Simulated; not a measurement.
### Question
InSb (nearly rock salt, space group No. 166) is relaxed with PBE in a plane-wave PAW code. What lattice parameters of the conventional cell result?

### Answer
a = 4.319 Å, c = 10.796 Å.

### Question
Is it a metal or does it have a gap at this level?

### Answer
No gap at this level.

Space group R-3m (nearly rock salt). A made-up cell: these elements were put on the sites of a structure type; the Crystallography Open Database copy checked does not list it. It is not the phase usual at ambient conditions (space group No. 216). The cell lies within 0.15 Å of space group Fm-3m (rock salt), so the lower symmetry may be a remainder of the relaxation. Symmetry was held in the PBE relaxation; whether a distortion lowers the energy is not shown. Spin–orbit coupling is left out wherever it is not named.

Potentials: the later of the program's two PAW sets.
